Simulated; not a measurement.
An input:

Input:
```yaml
crystal:
  lattice:
    - [-2.0954868544, 2.0954868544, 3.9535897821]
    - [2.0954868544, -2.0954868544, 3.9535897821]
    - [2.0954868544, 2.0954868544, -3.9535897821]
  atoms:
    - { symbol: Mo, position: [0.9892138172, 0.4892138172, 0.5] }
    - { symbol: Mo, position: [0.2392138172, 0.2392138172, 0.0] }
    - { symbol: Mo, position: [0.7607861828, 0.7607861828, 0.0] }
    - { symbol: Mo, position: [0.5107861828, 0.0107861828, 0.5] }
    - { symbol: N, position: [0.25, 0.75, 0.5] }
    - { symbol: N, position: [0.5, 0.5, 0.0] }
kpoints:
  mp_grid: { grid: [14, 14, 14] }
  band_path:
    path:
      - [[0.0, 0.0, 0.0], [0.0, 0.0, 0.5], [0.25, 0.25, 0.25], [0.0, 0.5, 0.0], [0.0, 0.0, 0.0], [0.5, 0.5, -0.5], [0.3202306485, 0.6797693515, -0.3202306485]]  # Γ-X-P-N-Γ-M-S
      - [[-0.3202306485, 0.3202306485, 0.3202306485], [0.0, 0.0, 0.0]]  # S_0-Γ
      - [[0.0, 0.0, 0.5], [-0.1404612971, 0.1404612971, 0.5]]  # X-R
      - [[0.5, 0.5, -0.1404612971], [0.5, 0.5, -0.5]]  # G-M
    npoints: 12
basis: { xc_grid: 2 }
hamiltonian:
  xc: lda
  pseudopotentials: { paw: { folder: ./paw }, kind: paw }
scf:
  n_extra_bands: 12
  convergence: { dr2_threshold: 0.0000000001 }
  occupations: { method: gaussian, width: 0.05 }
checkpoint: { write: metal.run }
output:
  forces: true
  stress: true
  eigenvalues: true
  cutoff_correction: 700 eV
  dos:
    e_range: [-15.0, 12.0]
    de: 0.05
    nscf_kmesh: { grid: [21, 21, 21] }
    projected: { site_lists: { cell: [Mo, N] } }
```

Question: How many symmetry operations and irreducible k-points will the run report?

Answer: 16 operations, 244 of 2744 k-points.

Question: With a cutoff of 420 eV, how many plane waves at Γ?

Answer: 1345.

It took about 90 core-seconds (a rough figure) on shared server cores.

Space group I4_1/amd (anti-anatase). The workflow started from a Materials Project entry (that database holds measured and hypothetical structures alike); the Crystallography Open Database files this formula in space group No. 141, but the cells were not matched. Its standing as an ambient phase is unchecked. The cell was relaxed with LDA under the symmetry of its start; of distortions, only those at the zone centre were tested, and one mode there is weakly imaginary. No spin polarisation was allowed.

Potentials: the earlier of the program's two PAW sets. The files were generated under PBE; for other functionals the program regenerates the frozen cores, and for LDA and PBEsol the local potential too.

The program is a plane-wave DFT code.
